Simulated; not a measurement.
Data sheet: CaO (DFT)

CaO:
```
CELL_PARAMETERS angstrom
      2.93421     0.00000     0.00000
      0.00000     2.93421     0.00000
      0.00000     0.00000     2.93421
ATOMIC_POSITIONS crystal
  Ca 0.00000 0.00000 0.00000
  O  0.50000 0.50000 0.50000
```

Space group Pm-3m (No. 221), CsCl type; conventional cell a = 2.9342 Å, b = 2.9342 Å, c = 2.9342 Å, α = 90.00°, β = 90.00°, γ = 90.00°.

Method: the unnamed program at the PBE level (PAW). Geometry: relaxed at this level of theory. Other levels are named where they apply.

**Cell and energy**

```
Property                                                      Result
-----------------------------------------------------  -------------
Volume per atom                                             12.63 Å³
Density                                                   3.69 g/cm³
Formation energy from the elements (no fitted shifts)  -2.44 eV/atom
```

**Electronic structure**

```
Property                                                                                             Result
------------------------------------------------  ---------------------------------------------------------
Band gap                                                                                 2.78 eV (indirect)
Valence-band maximum                                                                                   at M
Conduction-band minimum                                                                                at Γ
Smallest direct gap on the standard path                                                            3.09 eV
Electron effective mass, band 1 of 2 at the edge   2.2 along [100], 0.96 along [110], 0.62 along [111] (mₑ)
Electron effective mass, band 2 of 2 at the edge  0.36 along [100], 0.45 along [110], 0.62 along [111] (mₑ)
Hole effective mass                                                    0.33, 2.0, 2.0 mₑ (principal values)
```

**Mechanics**

```
Item                                 Result
----------------------------------  -------
Bulk modulus (Birch–Murnaghan fit)  107 GPa
Pressure derivative B′                  4.3
```

This is a known high-pressure phase of the composition, computed here at zero pressure and temperature. The PBE relaxation kept the symmetry of its start; whether a distortion lowers the energy is not shown. The references are the lowest solids computed at this level, not always the standard phases (solids in place of the gases).

Potentials: the earlier of the program's two PAW sets.
